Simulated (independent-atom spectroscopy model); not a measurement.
Ce₂In₅Pd₄: electron backscattering and penetration

Material: Ce₂In₅Pd₄, density 9.024 g/cm³ (from a DFT-relaxed cell). Monte Carlo simulation with 6000 electron tracks, free-atom Dirac elastic cross sections and the Joy-Luo stopping power; no straggling, secondaries or channelling.

Input settings:

```yaml
task: "sem"
elements: ["Ce", "In", "Pd"]
counts: [2, 5, 4]
density: 9.024   # g/cm^3
beam_energy: [3, 15, 30]   # keV
tilt: 60   # deg
```

Beam tilt 60° from the normal.

```tsv
beam (keV)	backscatter coefficient	mean exit energy / beam energy	depth holding 99 % of tracks (nm)	median deposition depth (nm)	radius holding 90 % of exits (nm)
3	0.55	0.77	53	12	30
15	0.56	0.81	590	160	340
30	0.59	0.82	1900	500	1100
```

Run: 1.4 s of CPU time on 1 thread of Intel(R) Xeon(R) Processor @ 2.60GHz (shared host), peak memory 0.87 GiB.
